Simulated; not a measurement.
A starting guess for C:

```
CELL_PARAMETERS angstrom
      0.00000     1.77500     1.77500
      1.77500     0.00000     1.77500
      1.77500     1.77500     0.00000
ATOMIC_POSITIONS crystal
  C  0.75000 0.75000 0.75000
  C  0.50000 0.50000 0.50000
```

Task: What pressure does DFT-PBE+D3(BJ) with PAW potentials find here?

Result: 2.6 GPa.

Task: Cell and atoms are relaxed under the start's symmetry. What changes?

Result: The volume grows by 0.6 % and the energy changes by 0 meV/atom; space group Fd-3m. Structure at the end of this first relaxation, on an 11×11×11 k-mesh:
```
CELL_PARAMETERS angstrom
      0.00000     1.77843     1.77843
      1.77843     0.00000     1.77843
      1.77843     1.77843     0.00000
ATOMIC_POSITIONS crystal
  C  0.75000 0.75000 0.75000
  C  0.50000 0.50000 0.50000
```

The PBE+D3(BJ) relaxation kept the symmetry of its start.

Potentials: the later of the program's two PAW sets.
